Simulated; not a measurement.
## NaPt2 under strain

Level of theory: DFT PBEsol, scalar-relativistic, plane waves, PAW. (420 eV cutoff, 8×8×8 k-mesh, Gaussian smearing of 0.10 eV, no spin polarisation)

The relaxed crystal:

```yaml
crystal:
  lattice:
    - [0.00000, 3.73910, 3.73910]
    - [3.73910, 0.00000, 3.73910]
    - [3.73910, 3.73910, 0.00000]
  atoms:
    - { symbol: Na, position: [0.75000, 0.75000, 0.75000] }
    - { symbol: Na, position: [0.50000, 0.50000, 0.50000] }
    - { symbol: Pt, position: [0.12500, 0.12500, 0.12500] }
    - { symbol: Pt, position: [0.62500, 0.12500, 0.12500] }
    - { symbol: Pt, position: [0.12500, 0.12500, 0.62500] }
    - { symbol: Pt, position: [0.12500, 0.62500, 0.12500] }
```

Deformation: all cell vectors scaled alike, the atoms relaxed, all within the symmetry that the strain leaves. Energies are extrapolated to zero smearing.

Spin–orbit coupling is left out, which can shift energies with elements as heavy as these.

(1) Give the structure at +2.0 %.

## Answers

(1)
```yaml
crystal:
  lattice:
    - [0.00000, 3.81388, 3.81388]
    - [3.81388, 0.00000, 3.81388]
    - [3.81388, 3.81388, 0.00000]
  atoms:
    - { symbol: Na, position: [0.75000, 0.75000, 0.75000] }
    - { symbol: Na, position: [0.50000, 0.50000, 0.50000] }
    - { symbol: Pt, position: [0.12500, 0.12500, 0.12500] }
    - { symbol: Pt, position: [0.62500, 0.12500, 0.12500] }
    - { symbol: Pt, position: [0.12500, 0.12500, 0.62500] }
    - { symbol: Pt, position: [0.12500, 0.62500, 0.12500] }
```
Space group Fd-3m (227), 25.6 meV/atom over the relaxed crystal.

Timing: 7 of the runs behind this (PBEsol single point; inputs of 6 atoms) took 6.2 to 11 s of wall time each (median 6.9 s), on one thread of Arm Neoverse V2. Launch command: `dft run input.yaml --threads 1 --pin off --max-ram 2560MiB --backend cpu --events-out ev --progress --plain --runs-dir out`. The hosts were shared with other jobs. The program was a development build.
